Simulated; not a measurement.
Cs2TcF6 in space group P-3m1 (No. 164; Cs on 2d, Tc on 1a, F on 6i) under volume change, r²SCAN in a plane-wave PAW code, shape and atoms relaxed at each volume.

```json
[
 {"V (Å³/atom)": "17.130", "E − E(relaxed) (meV/atom)": "15.1", "P (GPa)": "3.21", "gap on the k-mesh (eV)": "2.79"},
 {"V (Å³/atom)": "17.695", "E − E(relaxed) (meV/atom)": "6.2", "P (GPa)": "1.88", "gap on the k-mesh (eV)": "2.81"},
 {"V (Å³/atom)": "18.259", "E − E(relaxed) (meV/atom)": "___", "P (GPa)": "___", "gap on the k-mesh (eV)": "___"},
 {"V (Å³/atom)": "18.824", "E − E(relaxed) (meV/atom)": "0.0", "P (GPa)": "0.00", "gap on the k-mesh (eV)": "2.83"},
 {"V (Å³/atom)": "19.389", "E − E(relaxed) (meV/atom)": "1.2", "P (GPa)": "-0.66", "gap on the k-mesh (eV)": "2.84"},
 {"V (Å³/atom)": "19.954", "E − E(relaxed) (meV/atom)": "4.4", "P (GPa)": "-1.13", "gap on the k-mesh (eV)": "2.85"},
 {"V (Å³/atom)": "20.518", "E − E(relaxed) (meV/atom)": "___", "P (GPa)": "___", "gap on the k-mesh (eV)": "___"}
]
```

Problem. What belongs in the gaps?

Solution. 
- 20.518, E − E(relaxed) (meV/atom): 9.2
- 20.518, P (GPa): -1.52
- 20.518, gap on the k-mesh (eV): 2.86
- 18.259, E − E(relaxed) (meV/atom): 1.4
- 18.259, P (GPa): 0.85
- 18.259, gap on the k-mesh (eV): 2.82

Problem. What does a third-order Birch–Murnaghan fit give for V₀, B₀ and B′?

Solution. V₀ = 18.83 Å³/atom, B₀ = 24.3 GPa, B′ = 7.2.

Problem. How does the gap respond to pressure near equilibrium?

Solution. dE_g/d ln V ≈ 0.4 eV, so dE_g/dP = −(dE_g/d ln V)/B₀ ≈ -16 meV/GPa (for the gap sampled on this mesh).

The workflow started from a Materials Project entry (that database holds measured and hypothetical structures alike); the Crystallography Open Database files this formula in space group No. 164, but the cells were not matched. Whether it is the stable phase at ambient conditions was not checked. Symmetry was held in the r²SCAN relaxation; whether a distortion lowers the energy is not shown. Spin order of the final state: ferromagnetic, chosen from 5 collinear starts compared on coarse meshes (ties went to the first, and starts can fall back to one state), not a proven ground state. Other orbital occupations within this spin state were not tried. No Hubbard U is applied. Scalar-relativistic: spin–orbit coupling is off unless named, which matters more the heavier the elements.

Potentials: the later of the program's two PAW sets.
